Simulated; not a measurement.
HgTe in space group P3_121 (No. 152; Hg on 3a, Te on 3b) under volume change, DFT-r²SCAN with PAW potentials, shape and atoms relaxed at each volume.

```json
[
 {"V (Å³/atom)": "29.822", "E − E(relaxed) (meV/atom)": "(withheld)", "P (GPa)": "(withheld)", "gap on the k-mesh (eV)": "(withheld)"},
 {"V (Å³/atom)": "30.806", "E − E(relaxed) (meV/atom)": "6.3", "P (GPa)": "1.22", "gap on the k-mesh (eV)": "0.76"},
 {"V (Å³/atom)": "31.789", "E − E(relaxed) (meV/atom)": "(withheld)", "P (GPa)": "(withheld)", "gap on the k-mesh (eV)": "(withheld)"},
 {"V (Å³/atom)": "32.772", "E − E(relaxed) (meV/atom)": "0.0", "P (GPa)": "0.00", "gap on the k-mesh (eV)": "0.99"},
 {"V (Å³/atom)": "33.755", "E − E(relaxed) (meV/atom)": "1.0", "P (GPa)": "-0.34", "gap on the k-mesh (eV)": "1.13"},
 {"V (Å³/atom)": "34.738", "E − E(relaxed) (meV/atom)": "3.7", "P (GPa)": "-0.56", "gap on the k-mesh (eV)": "1.27"}
]
```

Problem. What belongs in the gaps?

Solution. 
- 31.789, E − E(relaxed) (meV/atom): 1.3
- 31.789, P (GPa): 0.49
- 31.789, gap on the k-mesh (eV): 0.86
- 29.822, E − E(relaxed) (meV/atom): 16.7
- 29.822, P (GPa): 2.26
- 29.822, gap on the k-mesh (eV): 0.72

Problem. What does a third-order Birch–Murnaghan fit give for V₀, B₀ and B′?

Solution. V₀ = 32.74 Å³/atom, B₀ = 14.0 GPa, B′ = 12.8.

Problem. How does the gap respond to pressure near equilibrium?

Solution. dE_g/d ln V ≈ 4.2 eV, so dE_g/dP = −(dE_g/d ln V)/B₀ ≈ -300 meV/GPa (for the gap sampled on this mesh).

The first step of the workflow began from a Materials Project structure, measured or hypothetical; the Crystallography Open Database copy checked does not list it. It is not the phase usual at ambient conditions (space group No. 216). Symmetry was held in the r²SCAN relaxation; its stability against distortions is not shown here. Spin–orbit coupling is left out wherever it is not named.

Potentials: the later of the program's two PAW sets.
